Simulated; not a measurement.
# Cd₃Ir: energy from the work of forces and stress

```yaml
crystal:
  lattice:
    - [4.21670, 0.00000, 0.00000]
    - [0.00000, 4.21670, 0.00000]
    - [0.00000, 0.00000, 4.21670]
  atoms:
    - { symbol: Cd, position: [0.00000, 0.50000, 0.50000] }
    - { symbol: Cd, position: [0.50000, 0.00000, 0.50000] }
    - { symbol: Cd, position: [0.50000, 0.50000, 0.00000] }
    - { symbol: Ir, position: [0.00000, 0.00000, 0.00000] }
```

The calculation used an electronic-structure code, DFT PBEsol, scalar-relativistic, plane waves, PAW.

Settings: cutoff 420 eV, Γ-centred mesh 10×10×10 on the computed 4-atom cell, Gaussian smearing of 0.10 eV; no spin polarisation.

At the start the stress (GPa, compression positive, xx yy zz yz xz xy) is -7.10 -7.10 -7.10 0.00 0.00 0.00 and all forces are under 0.005 eV/Å. Each variant moves atoms by u and then strains the cell by ε, so an atom ends at (r + u)(1 + ε); shears are tensor components, each standing twice in ε. The starting volume is 74.98 Å³.

Variant 1: no strain, moves (Å) Cd2 (0.000, 0.150, 0.000). There the stress is -6.67 -6.79 -6.67 0.00 0.00 0.00 GPa and the forces (eV/Å) are Cd1 (0.00, 0.43, 0.00); Cd2 (0.00, -0.84, 0.00); Cd3 (0.00, 0.43, 0.00); Ir4 (0.00, -0.02, 0.00).

Variant 2: strain (xx yy zz yz xz xy, %) 1.66 0.16 0.16 0.00 0.00 0.00, moves (Å) Cd1 (0.053, 0.000, 0.000); Cd2 (0.102, 0.000, 0.000); Cd3 (0.102, 0.000, 0.000); Ir4 (-0.258, 0.000, 0.000). There the stress is -4.45 -5.30 -5.30 0.00 0.00 0.00 GPa and the forces (eV/Å) are Cd1 (0.27, 0.00, 0.00); Cd2 (-0.74, 0.00, 0.00); Cd3 (-0.74, 0.00, 0.00); Ir4 (1.21, 0.00, 0.00).

Variant 3: strain (xx yy zz yz xz xy, %) -1.56 -1.56 -1.56 0.00 0.00 0.00. There the stress is -2.22 -2.22 -2.22 0.00 0.00 0.00 GPa.

Variant 4: strain (xx yy zz yz xz xy, %) -3.72 -3.72 -3.72 0.00 0.00 0.00. There the stress is 7.22 7.22 7.22 0.00 0.00 0.00 GPa.

Question: Estimate each change of free energy from forces and stresses by the trapezoid rule along the path (r + tu)(1 + tε), t from 0 to 1, and compare with the computed change.

Answer: The derivative of the energy along the path is −F·u(1 + tε) for the atoms and −V σ(1 + tε)⁻¹ : ε for the cell, with F, σ and V taken at t (σ positive in compression; 1 eV/Å³ = 160.2 GPa). Averaging t = 0 and t = 1 gives, in meV per atom:
```json
{"variant": "1", "work on atoms": "15.7", "work on cell": "0.0", "sum": "15.7", "computed": "15.6"}
{"variant": "2", "work on atoms": "57.0", "work on cell": "13.5", "sum": "70.5", "computed": "68.0"}
{"variant": "3", "work on atoms": "0.0", "work on cell": "-25.3", "sum": "-25.3", "computed": "-25.7"}
{"variant": "4", "work on atoms": "0.0", "work on cell": "-2.7", "sum": "-2.7", "computed": "-10.0"}
```

The rule is exact for a quadratic energy surface and overshoots a term ct³ by c/2, so the difference between the last two columns measures the net anharmonic part along the path (terms of opposite sign can cancel, and the finite basis adds a little): 1 to 73 % here.

Spin–orbit coupling is left out, which can shift energies with elements as heavy as these.

Cost: 5 timed runs behind this (PBEsol single point; inputs of 4 atoms) needed 12 to 44 s of wall time each (median 17 s), on one thread (processor not recorded). Launch command: `dft run input.yaml --threads 1 --pin off --max-ram 1331MiB --backend cpu --events-out ev --progress --plain --runs-dir out`. The program was a development build.
